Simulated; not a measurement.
A starting guess for YC:

```yaml
crystal:
  lattice:
    - [0.00000, 2.51596, 2.51596]
    - [2.51596, 0.00000, 2.51596]
    - [2.51596, 2.51596, 0.00000]
  atoms:
    - { symbol: C, position: [0.00000, 0.00000, 0.00000] }
    - { symbol: Y, position: [0.50000, 0.50000, 0.50000] }
```

Question: What pressure does DFT-PBE with PAW potentials find here?

Answer: 4.3 GPa.

Question: Cell and atoms are relaxed under the start's symmetry. What changes?

Answer: The volume grows by 3.3 % and the energy changes by -7 meV/atom; space group Fm-3m. Structure at the end of this first relaxation, on a coarse k-mesh:
```yaml
crystal:
  lattice:
    - [0.00000, 2.54321, 2.54321]
    - [2.54321, 0.00000, 2.54321]
    - [2.54321, 2.54321, 0.00000]
  atoms:
    - { symbol: C, position: [0.00000, 0.00000, 0.00000] }
    - { symbol: Y, position: [0.50000, 0.50000, 0.50000] }
```

The start of the workflow was typed in or built on a structure type; the Crystallography Open Database copy checked does not list it. Whether it is the stable phase at ambient conditions was not checked. Symmetry was held in the PBE relaxation; its stability against distortions is not shown here. No spin polarisation was allowed.

Potentials: the earlier of the program's two PAW sets.
